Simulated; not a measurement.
**Al₅Cu and its competing phases**

These are results of DFT PBE, scalar-relativistic, plane waves, PAW, not measurements. Settings: cutoff 420 eV, Γ-centred meshes spaced at most about 0.3 Å⁻¹, and about 0.25 Å⁻¹ or finer for metals (2π included), Gaussian smearing. No spin polarisation.

Energies over the elements count from the elements' standard structures at the same level, with no fitted energy shifts.

All energies are static (0 K, no zero-point motion).

The competitors are the elements and 6 reference phases of this chemical system (from databases or known types: Al2Cu, Al3Cu, Al3Cu2, Al4Cu9, AlCu, AlCu3), relaxed at the same level; other known phases may be missing.

The candidate was reached from: Al and Cu ordered on hcp sites.

```yaml
crystal:
  lattice:
    - [2.83527, 0.00000, 0.00000]
    - [-1.41764, 2.45542, 0.00000]
    - [0.00000, 0.00000, 13.51612]
  atoms:
    - { symbol: Al, position: [0.33333, 0.66667, 0.65040] }
    - { symbol: Al, position: [0.33333, 0.66667, 0.00000] }
    - { symbol: Al, position: [0.33333, 0.66667, 0.34960] }
    - { symbol: Al, position: [0.66667, 0.33333, 0.82453] }
    - { symbol: Al, position: [0.66667, 0.33333, 0.17547] }
    - { symbol: Cu, position: [0.66667, 0.33333, 0.50000] }
```

Task: Is it stable, and against what?

Result: Not stable. Its formation energy is 0.000 eV/atom. The lowest competing mixture at this composition is this:

```tsv
phase	space group	source	share of atoms	ΔE_f (eV/atom)
Al	-	element	0.5000	0.000
Al2Cu	Fm-3m (No. 225)	Materials Project	0.5000	-0.185
```

The mixture lies at -0.092 eV/atom, and the candidate lies 92 meV/atom above it (93 meV/atom from unrounded values). The candidate matches no cell in the subsets of the Crystallography Open Database and the Materials Project at hand. It is metastable at best. Whether it is a true minimum wasn't tested by phonons.
